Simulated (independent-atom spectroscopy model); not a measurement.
X-ray reflectivity of MgF₂ / Si

Calculated: specular X-ray reflectivity by Parratt recursion with Névot-Croce roughness and Henke factors; no beam divergence or background; θ is the grazing angle of incidence, not 2θ. Photon energy 8047.8 eV; layers from the top.

```tsv
layer	density (g/cm³)	thickness (nm)	roughness of its top (nm)
MgF₂	2.98	1.92	0.48
Si	2.33	substrate	0.2
```

```
θ (°)  log₁₀ R
  0.1    -0.01
 0.15    -0.01
  0.2    -0.03
 0.25    -0.82
  0.3    -1.36
 0.35    -1.71
  0.4    -1.98
 0.45    -2.21
  0.5    -2.40
 0.55    -2.57
  0.6    -2.72
 0.65    -2.86
  0.7    -2.98
 0.75    -3.10
  0.8    -3.22
 0.85    -3.33
  0.9    -3.43
 0.95    -3.54
    1    -3.64
 1.05    -3.73
  1.1    -3.83
 1.15    -3.93
  1.2    -4.03
 1.25    -4.12
  1.3    -4.22
 1.35    -4.32
  1.4    -4.42
 1.45    -4.52
  1.5    -4.63
 1.55    -4.73
  1.6    -4.84
 1.65    -4.95
  1.7    -5.07
 1.75    -5.19
  1.8    -5.31
 1.85    -5.44
  1.9    -5.57
 1.95    -5.71
    2    -5.85
 2.05    -6.00
```

The reflectivity stays below one half from 0.25° on. Away from its ends the grid shows no minima deeper than 0.02 in log₁₀ R, and log₁₀ R is -6.0 at 2.05°.
